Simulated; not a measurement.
LaN in space group P6_3mc (No. 186; La on 2b, N on 2b) at seven volumes, DFT-PBEsol with PAW potentials, shape and atoms relaxed at each. One row is withheld.

| V (Å³/atom) | P (GPa) | gap on the k-mesh (eV) |
|---|---|---|
| 19.389 | ? | ? |
| 20.028 | 6.15 | 0.97 |
| 20.668 | 2.79 | 0.99 |
| 21.307 | 0.00 | 1.00 |
| 21.946 | -2.42 | 1.01 |
| 22.585 | -4.57 | 1.02 |
| 23.224 | -6.53 | 1.04 |

Q: Fit the shown pressures and predict the withheld one.

A: Third-order Birch–Murnaghan: P = (3/2)B₀(x^(7/2) − x^(5/2))[1 + (3/4)(B′ − 4)(x − 1)] with x = (V₀/V)^(2/3). Least squares on the six rows gives V₀ = 21.310 Å³/atom, B₀ = 88.17 GPa, B′ = 3.61. At V = 19.389, x = 1.0650 and P = 9.87 GPa. The run itself gave 10.29 GPa.

Q: Do the same for the gap.

A: A parabola in y = ln(V/V₀) gives E_g = 1.00 + (0.4)y + (0)y² eV; at y = -0.0945 that is 0.96 eV. The run gave 0.91 eV, so the parabola through the other six rows does not extrapolate to this volume. The gaps are read on an 8×8×5 mesh, which misses the valence-band top at K: at zero pressure the band path gives 0.98 eV, not 1.00 eV, a shift as large as the steps between most rows.

The workflow started from a Materials Project entry (that database holds measured and hypothetical structures alike); the Crystallography Open Database copy checked does not list it. COD files the formula under space group No. 225. Its standing as an ambient phase is unchecked. The PBEsol relaxation kept the symmetry of its start; its stability against distortions is not shown here. Scalar-relativistic: spin–orbit coupling is off unless named, which matters more the heavier the elements.

Potentials: the later of the program's two PAW sets.
